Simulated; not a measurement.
Simulated powder pattern, Fe Kα, λ = 1.93735 Å (kinematic, ideal powder, no thermal factors, no anomalous dispersion; the 30 strongest lines at most, above 1 %, up to 2θ = 90°):

```tsv
2θ (°)	d (Å)	I/Imax (%)
21.81	5.120	3.7
35.89	3.144	100
40.22	2.817	32
44.47	2.560	11
53.46	2.154	1.9
58.19	1.992	16
61.50	1.895	26
70.29	1.683	32
76.07	1.572	11
76.27	1.569	12
82.96	1.462	1.2
83.15	1.460	1.8
86.89	1.409	5.7
```

The pattern belongs to a structure relaxed with r²SCAN+D4 in a plane-wave PAW code.

### Question
Which compound is it?
(A) PbO, P4/nmm (Pb on 2c, O on 2a)
(B) C8H, P3m1 (Pearson symbol hP9)
(C) F, P6/mmm (F on 1a, F on 2d)

### Answer
A, PbO, P4/nmm (Pb on 2c, O on 2a)

### Question
Give the lattice parameters.

### Answer
a = 3.984 Å, c = 5.120 Å.

The r²SCAN+D4 relaxation kept the symmetry of its start; of distortions, only those at the zone centre were tested. Spin–orbit coupling is left out wherever it is not named.

Potentials: the later of the program's two PAW sets.
